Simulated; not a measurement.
## Sn2P2SO12 — ¹¹⁹Sn Mössbauer parameters

Cell: a computed structure from the Materials Project (it need not be an observed phase).

Space group Cc (No. 9); a = 15.1961, b = 8.7438, c = 9.0714 Å, β = 123.65°.

| site | Wyckoff | site symmetry | x | y | z |
| --- | --- | --- | --- | --- | --- |
| Sn1 | 4a | 1 | 0.3957 | 0.2506 | 0.9377 |
| Sn3 | 4a | 1 | 0.6022 | 0.7583 | 0.0624 |
| P5 | 4a | 1 | 0.4988 | 0.9596 | 0.2490 |
| P6 | 4a | 1 | 0.8550 | 0.8946 | 0.2503 |
| S | 4a | 1 | 0.1454 | 0.8966 | 0.2505 |
| O11 | 4a | 1 | 0.4267 | 0.0584 | 0.0836 |
| O12 | 4a | 1 | 0.5547 | 0.3233 | 0.0912 |
| O13 | 4a | 1 | 0.8578 | 0.8722 | 0.0838 |
| O17 | 4a | 1 | 0.5732 | 0.9431 | 0.9138 |
| O18 | 4a | 1 | 0.4516 | 0.6789 | 0.9163 |
| O19 | 4a | 1 | 0.1433 | 0.1249 | 0.9105 |
| O23 | 4a | 1 | 0.4257 | 0.1411 | 0.7749 |
| O24 | 4a | 1 | 0.8537 | 0.9317 | 0.7745 |
| O25 | 4a | 1 | 0.2395 | 0.1745 | 0.7706 |
| O29 | 4a | 1 | 0.5738 | 0.8585 | 0.2286 |
| O30 | 4a | 1 | 0.1471 | 0.0624 | 0.2273 |
| O31 | 4a | 1 | 0.7558 | 0.8199 | 0.2250 |

One atom of each set is listed; the run and its k-mesh use a cell of 34 atoms with edges of 8.77, 8.77, 9.07 Å.

Computed with an electronic-structure code: DFT, PBE, plane waves and PAW, scalar-relativistic, 420 eV cutoff, Γ-centred 3×3×3 k-points, Fermi–Dirac smearing 0.02 eV.

Isomer shifts (against SnO₂) follow from the electron density at the nucleus, δ = α(ρ − ρ₀), with α = 0.099 mm s⁻¹ a₀³ and ρ₀ = 183191.44 a₀⁻³ from a line fitted to 8 measured compounds at this level of theory (rms miss 0.12 mm/s). ΔE_Q = ½eQV_zz(1 + η²/3)^½ with Q = -0.132 b for the 23.9 keV state.

(1) What would the ¹¹⁹Sn spectrum's parameters be?

Results:

(1) 

```
site  atoms         first shell  ρ − ρ₀ (a₀⁻³)  δ (mm/s)  ΔE_Q (mm/s)     η
 Sn1      2  6 O at 2.01–2.11 Å           -4.0     -0.40        -1.21  0.09
 Sn3      2  6 O at 1.99–2.15 Å           -4.0     -0.40         0.47  0.58
```

The shifts of Sn1, Sn3 are typical of Sn(IV) in an ionic setting.

The largest force is 0.7 eV/Å, so the atoms aren't at the calculated equilibrium and relaxing them would move these values. Without spin–orbit coupling (the program notes it for Sn) the gradients can shift by some per cent, and by up to a factor of two, as the program warns.

Cost: the run behind this (34 atoms in its input) took 2.9 min of wall time on one thread of Arm Neoverse V1. Command: `dft run input.yaml --threads 1 --pin off --max-ram 2560MiB --backend cpu --events-out ev --progress --plain --runs-dir out`. The host was shared, so the time is rough. The program was a development build.
